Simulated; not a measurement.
AlRh (CsCl type, Pm-3m), a = 2.977 Å, b = 2.977 Å, c = 2.977 Å, α = 90.00°, β = 90.00°, γ = 90.00°.

Relaxed with r²SCAN.

Q: Decompose the optical modes at the zone centre into irreducible representations, and say which are infrared and Raman allowed.

A: Point group m-3m: Γ_opt = T1u. Infrared: T1u. Raman: none.

Q: Assign frequencies (DFPT, DFT-r²SCAN with PAW potentials).

A: T1u 290 cm⁻¹.

The first step of the workflow began from a Materials Project structure, measured or hypothetical; the Crystallography Open Database copy checked does not list it. Whether it is the stable phase at ambient conditions was not checked. Symmetry was held in the r²SCAN relaxation; its stability against distortions is not shown here. The run is not spin-polarised. As this level gives no gap, phonon frequencies hold no LO–TO term and depend on the k-mesh and smearing (Fermi–Dirac, 0.1 eV here).

Potentials: the earlier of the program's two PAW sets.
